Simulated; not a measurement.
**Structures of Sr3Si: which is lowest?**

Plane-wave DFT with scalar-relativistic PAW potentials, cutoff 420 eV, Γ-centred meshes chosen by cell and gap, Gaussian smearing with energies taken to zero width. Every cell was relaxed (cell and atoms) in a run of its own, within the symmetry of its start. Functional: PBEsol.

Relaxed structures (starts from databases or built by putting these elements on another compound's sites):
A. Pm-3m, 4 atoms in the computed cell, a = 5.094 Å; sites (symmetry × multiplicity) Si m-3m × 1, Sr 4/mm.m × 3; start: built
B. Fm-3m, 4 atoms in the computed cell, a = 8.092 Å; sites (symmetry × multiplicity) Sr -43m × 8 + m-3m × 4, Si m-3m × 4; start: built

Q: Rank them by energy. Could pressure change the order?

A:
| structure | group | E − E(lowest) (meV/atom) | V (Å³/atom) | gap on mesh (eV) |
| --- | --- | --- | --- | --- |
| A | Pm-3m | 0.0 | 33.05 | 0.00 |
| B | Fm-3m | 162 | 33.12 | 0.00 |

A is lowest, 162 meV/atom under B. The two lowest differ in volume by under 3 %, too little for a first-order estimate of what pressure does to that pair (other pairs aren't weighed here); with rigid cells even 3 % in favour of the higher one would need about 26 GPa. Other structures may lie lower than all of these, and vibrations aren't counted.

Of two timed runs behind this (PBEsol cell relaxation; inputs of 4 atoms), the shorter needed 7.3 s of wall time and the longer 20 s, on one thread of Arm Neoverse V1 or Intel Xeon 6975P-C (Granite Rapids). Launch command: `dft run input.yaml --threads 1 --pin off --max-ram 2560MiB --backend cpu --events-out ev --progress --plain --runs-dir out`. The hosts were shared with other jobs. The program was a development build.
